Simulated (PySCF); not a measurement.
A molecule has these computed properties:

| Item | Value |
|---|---|
| mean static polarisability (PBE/def2-TZVPD, PySCF; gas phase, geometry B3LYP-D3(BJ)/def2-SVP) | 60.1 bohr³ |
| dipole moment (PBE0/def2-TZVPD, PySCF; gas phase, geometry B3LYP-D3(BJ)/def2-SVP) | 0.10 D |
| mean static polarisability (B3LYP/def2-TZVPD, PySCF; gas phase, geometry PBE0-D3(BJ)/def2-SVP) | 57.7 bohr³ |
| mean static polarisability (PBE0/def2-TZVPD, PySCF; gas phase, geometry B3LYP-D3(BJ)/def2-SVP) | 57.1 bohr³ |
| dipole moment (PBE/def2-TZVPD, PySCF; gas phase, geometry B3LYP-D3(BJ)/def2-SVP) | 0.13 D |
| dipole moment (B3LYP/def2-TZVPD, PySCF; gas phase, geometry PBE0-D3(BJ)/def2-SVP) | 0.10 D |

**Question.** Identify it.
(A) ClZn+ (SMILES [Cl][Zn+])
(B) C2H6Bi (SMILES [CH3][Bi][CH3], multiplicity 2)
(C) CCl3 (SMILES Cl[C](Cl)Cl, multiplicity 2)
(D) CH4Cd (SMILES [CH3][CdH])

**Answer.** C, CCl3 (SMILES Cl[C](Cl)Cl, multiplicity 2). The others differ: C2H6Bi (SMILES [CH3][Bi][CH3], multiplicity 2) has dipole moment 0.05 D (PBE/def2-TZVPD, PySCF) and mean static polarisability 83.9 bohr³ (PBE/def2-TZVPD, PySCF); CH4Cd (SMILES [CH3][CdH]) has dipole moment 0.48 D (PBE/def2-TZVPD, PySCF; gas phase, geometry B3LYP-D3(BJ)/def2-TZVP) and mean static polarisability 50.4 bohr³ (PBE/def2-TZVPD, PySCF; gas phase, geometry B3LYP-D3(BJ)/def2-TZVP); ClZn+ (SMILES [Cl][Zn+]) has mean static polarisability 31.2 bohr³ (PBE/def2-TZVPD, PySCF; gas phase, geometry B3LYP-D3(BJ)/def2-TZVP) and mean static polarisability 29.9 bohr³ (PBE0/def2-TZVPD, PySCF; gas phase, geometry B3LYP-D3(BJ)/def2-TZVP).
